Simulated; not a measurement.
LuN (rock salt, Fm-3m) under volume change, DFT-PBE with PAW potentials, scaled uniformly.

```
V (Å³/atom)  E − E(relaxed) (meV/atom)  P (GPa)
-----------  -------------------------  -------
12.283                            68.0    19.39
12.688                            28.7    11.95
13.093                             6.8     5.52
13.498                             0.0     0.00
13.903                             6.1    -4.74
14.308                            23.4    -8.82
14.713                            50.2   -12.33
```

Problem. What does a third-order Birch–Murnaghan fit give for V₀, B₀ and B′?

Solution. V₀ = 13.50 Å³/atom, B₀ = 170 GPa, B′ = 4.0.

The first step of the workflow began from a Materials Project structure, measured or hypothetical; the Crystallography Open Database files this formula in space group No. 225, but the cells were not matched. Whether it is the stable phase at ambient conditions was not checked. Symmetry was held in the PBE relaxation; of distortions, only those at the zone centre were tested. Spin–orbit coupling is left out wherever it is not named.

Potentials: the later of the program's two PAW sets.
